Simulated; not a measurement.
An input:

Input:
```yaml
crystal:
  lattice:
    - [3.580824643, 2.1992363252, 0.0]
    - [-3.580824643, 2.1992363252, 0.0]
    - [-1.8553117589, 0.0, 7.0331948103]
  atoms:
    - { symbol: Ba, position: [0.7953151224, 0.7953151224, 0.75] }
    - { symbol: Ba, position: [0.2046848776, 0.2046848776, 0.25] }
    - { symbol: N, position: [0.150542916, 0.5566455919, 0.5448459386] }
    - { symbol: N, position: [0.849457084, 0.4433544081, 0.4551540614] }
    - { symbol: N, position: [0.5566455919, 0.150542916, 0.9551540614] }
    - { symbol: N, position: [0.4433544081, 0.849457084, 0.0448459386] }
kpoints:
  mp_grid: { grid: [11, 11, 6] }
hamiltonian:
  xc: r2scan
  pseudopotentials: { kind: paw }
scf:
  occupations: { method: gaussian, width: 0.05 }
relax:
  f_tol: 0.01
  max_steps: 60
  cell: { stress_tol: 0.015 }
output: { eigenvalues: true }
```

Question: How many symmetry operations and irreducible k-points will the run report?

Answer: 4 operations, 204 of 726 k-points.

Question: With a cutoff of 500 eV, how many plane waves at Γ?

Answer: 2801.

It took around 5 core-minutes (rough) on shared server cores.

Space group C2/c. The workflow started from a Materials Project entry (that database holds measured and hypothetical structures alike); the Crystallography Open Database copy checked does not list it. Whether it is the stable phase at ambient conditions was not checked. The cell was relaxed with r²SCAN under the symmetry of its start; whether a distortion lowers the energy is not shown. Scalar-relativistic: spin–orbit coupling is off unless named, which matters more the heavier the elements.

Potentials: the later of the program's two PAW sets.

The program is a plane-wave DFT code.
